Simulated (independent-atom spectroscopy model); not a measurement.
Line intensities are computed for a thin foil, without absorption or detector efficiency. Only a fixed set of main lines is modelled (Kα, Kβ; from Sc Lℓ, Lη, Lα, Lβ1-4,6,15, Lγ1-3; from Gd Mα and Mβ, which are rough), and Siegbahn partners within 80 eV are merged at their weighted mean. Lines under 0.5 % are left out. Conditions: 200 keV beam, spectrum up to 10 keV.

Problem. Every element of the compound shows at least one peak. Which elements are present, and in what ratio?

```tsv
energy (keV)	relative intensity
0.525	77.5
2.307	46.9
2.464	2.9
3.313	100.0
3.590	11.6
```

In this model the signal per atom, relative to the largest, is 0.517 for the peak at 0.525, 0.937 for the peak at 2.307, 1.00 for the peak at 3.313.

Solution. K₂SO₃. Assignments: 0.525 O Kα1,2, 2.307 S Kα1,2, 2.464 S Kβ1,3, 3.313 K Kα1,2, 3.590 K Kβ1,3. Intensity over signal per atom gives O 77.5/0.517 ≈ 150, S 46.9/0.937 ≈ 50, K 100.0/1.00 ≈ 100, in the ratio 3 : 1 : 2.
